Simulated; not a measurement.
CoPtO₂ (space group R-3m)

```
CELL_PARAMETERS angstrom
      1.42693     0.82384     5.96626
     -1.42693     0.82384     5.96626
      0.00000    -1.64768     5.96626
ATOMIC_POSITIONS crystal
  Co 0.50000 0.50000 0.50000
  Pt 0.00000 0.00000 0.00000
  O  0.11236 0.11236 0.11236
  O  0.88764 0.88764 0.88764
```

Equation-of-state scan: isotropic scaling of the cell above, V₀ being its volume. The atoms relax within the cell's symmetry.

These are PBE (plane waves to 420 eV, PAW, scalar-relativistic) values and carry that method's errors. k mesh 15×15×15 (Γ-centred), Fermi-Dirac smearing 0.05 eV. E stands for the smeared free energy. CoPtO2 is run without spin polarisation and with no Hubbard U. CoPtO2 was relaxed with its symmetry unable to fall. Spin-orbit coupling is left out, though Pt is heavy. The relaxation of CoPtO2 began in P1 and ended in this group. This structure of CoPtO2 comes from the Materials Project and wasn't matched to a measured cell, so whether it has been observed is unchecked. ΔE is measured from the relaxed starting cell.

Question: Predict the ΔE (meV/atom) at V/V₀ = 0.840, 0.880, 0.920, 1.040, 1.160.

Answer: 
| V/V₀ | ΔE (meV/atom) |
|---|---|
| 0.840 | 285 |
| 0.880 | 146 |
| 0.920 | 60 |
| 1.040 | 12 |
| 1.160 | 150 |

(Under strain, the slope of the energy per volume gives the stress and its curvature an elastic modulus.)
